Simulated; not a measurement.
**How far is this Li6Fe2Se from the hull?**

Method: DFT PBE, scalar-relativistic, plane waves, PAW. All cells share a 420 eV cutoff and Γ-centred k meshes spaced at most about 0.3 Å⁻¹ (about 0.25 or finer for metals, 2π included). Spin is collinear in cells that carry moments; the others ran without spin or lost their moments.

The zero of energy is the elements' standard structures at the same level; no fitted shifts are applied.

All energies are static (0 K, no zero-point motion). No Hubbard U is applied to the 3d shell of Fe. The reference form of Se is held partly by dispersion forces, which this level lacks. The magnetic state reached may not be the lowest.

The competitors are the elements and 5 reference phases of this chemical system (from databases or known types: Fe3Se4, FeSe, FeSe2, Li2Se, LiSe2), relaxed at the same level; some compounds that the Crystallography Open Database lists (Fe7Se8) aren't among them, so the margin is a lower bound.

The candidate was reached from: Cs2SnF6 type (P-3m1).

```
Li Fe Se
1.0
     6.32707    0.00000    0.00000
    -3.16353    5.47940    0.00000
     0.00000    0.00000    4.59387
Li Fe Se
6 2 1
Direct
  0.81246 0.18754 0.26486
  0.81246 0.62492 0.26486
  0.37508 0.18754 0.26486
  0.18754 0.81246 0.73514
  0.18754 0.37508 0.73514
  0.62492 0.81246 0.73514
  0.66667 0.33333 0.75165
  0.33333 0.66667 0.24835
  0.00000 0.00000 0.00000
```

Question: Is it stable, and against what?

Answer: Not stable. Its formation energy is 0.157 eV/atom. The lowest competing mixture at this composition is this:

```tsv
phase	space group	source	share of atoms	ΔE_f (eV/atom)
Li	-	element	0.4444	-0.0036
Fe	-	element	0.2222	-0.0018
Li2Se	Fm-3m (No. 225)	Materials Project	0.3333	-1.271
```

The lowest database cells of Li (-0.0036) and Fe (-0.0018) lie slightly below the reference, hence the non-zero entries.

The mixture lies at -0.426 eV/atom, and the candidate lies at least 0.58 eV/atom above it. The candidate matches no cell in the subsets of the Crystallography Open Database and the Materials Project at hand. The margin is far too high for a likely synthesis. It carries parallel moments up to 3.0 μB.
